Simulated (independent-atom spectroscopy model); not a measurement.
**Electron backscattering and penetration of LuSi₂Ni**

Material: LuSi₂Ni, density 7.81 g/cm³ (from a DFT-relaxed cell). Simulated by single-scattering Monte Carlo in a thick homogeneous target (6000 tracks per energy, so values carry statistical noise): Dirac partial-wave elastic cross sections of free atoms and continuous slowing down by the Joy-Luo formula, without straggling or secondary electrons. Tracks are followed down to 3 % of the beam energy or 100 eV, whichever is larger.

Input settings:

```yaml
task: "sem"
elements: ["Lu", "Si", "Ni"]
counts: [1, 2, 1]
density: 7.81   # g/cm^3
beam_energy: [15, 20, 30]   # keV
tilt: 30   # deg
```

Beam tilt 30° from the normal.

```
beam (keV)  backscatter coefficient  mean exit energy / beam energy  depth holding 99 % of tracks (nm)  median deposition depth (nm)  radius holding 90 % of exits (nm)
        15                     0.41                            0.75                                740                           210                                420
        20                     0.42                            0.75                               1200                           340                                650
        30                     0.42                            0.75                               2300                           660                               1300
```

Run: 2.0 s of CPU time on 1 thread of Intel(R) Xeon(R) Processor @ 2.60GHz (shared host), peak memory 0.87 GiB.
